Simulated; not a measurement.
## AcBi (zincblende structure)

Method: PBEsol, scalar-relativistic; no spin polarisation; PAW, 600 eV, 8×8×8 k-mesh, Gaussian smearing of 0.05 eV; PAW files: the program's generated set soft_2.

```yaml
crystal:
  lattice:
    - [0.00000, 3.77299, 3.77299]
    - [3.77299, 0.00000, 3.77299]
    - [3.77299, 3.77299, 0.00000]
  atoms:
    - { symbol: Ac, position: [0.00000, 0.00000, 0.00000] }
    - { symbol: Bi, position: [0.25000, 0.25000, 0.25000] }
```

The structure was built from a prototype; whether the compound forms in it isn't claimed.

Elastic constants come from the stress of slightly strained cells with relaxed atoms, in GPa, Voigt order xx, yy, zz, yz, xz, xy in the Cartesian frame of the vectors above.

```
29.7 29.7 29.7  0.0  0.0  0.0
29.7 29.7 29.7  0.0  0.0  0.0
29.7 29.7 29.7  0.0  0.0  0.0
 0.0  0.0  0.0  1.6  0.0  0.0
 0.0  0.0  0.0  0.0  1.6  0.0
 0.0  0.0  0.0  0.0  0.0  1.6
```

Is the crystal mechanically stable, and what are its polycrystalline moduli?

Barely stable, as one strain costs little beside K, so the averaged shear moduli are uncertain: the smallest eigenvalue of the tensor is 0.0 GPa. Hill averages: K = 30 GPa, G = 0.5 GPa, E = 1.5 GPa, ν = 0.49.

The equation of state, an independent route, gives B0 = 30 GPa, against 30 GPa here.

 Spin–orbit coupling, which matters for such heavy elements, is left out.

Wall-clock times with 2 atoms in the input, where recorded: PBEsol single point (5 runs), 3.9 to 16 s each; PBEsol elastic-constant run, 84 s. They ran on 4 threads (processor not recorded). The times give a sense of scale, and aren't a controlled comparison. The program was a development build.
